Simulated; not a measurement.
AlNi$_{3}$:
```
CELL_PARAMETERS angstrom
      3.52631     0.00000     0.00000
      0.00000     3.52631     0.00000
      0.00000     0.00000     3.52631
ATOMIC_POSITIONS crystal
  Al 0.00000 0.00000 0.00000
  Ni 0.00000 0.50000 0.50000
  Ni 0.50000 0.00000 0.50000
  Ni 0.50000 0.50000 0.00000
```
The run is spin-polarised, in the one order tried: ferromagnetic.

This is the r²SCAN-relaxed structure.

All from the unnamed program at the r²SCAN level (PAW), unless another level is named. Estimate the Bader charges.

Al +2.05, Ni -0.68 e.

Space group Pm-3m (Cu3Au type). The r²SCAN relaxation kept the symmetry of its start. Spin order of the final state: ferromagnetic, the only order run, not a proven ground state. Other orbital occupations within this spin state were not tried. For itinerant 3d metals, meta-GGAs of the SCAN family and hybrids are commonly reported to give too large moments.

Potentials: the later of the program's two PAW sets.
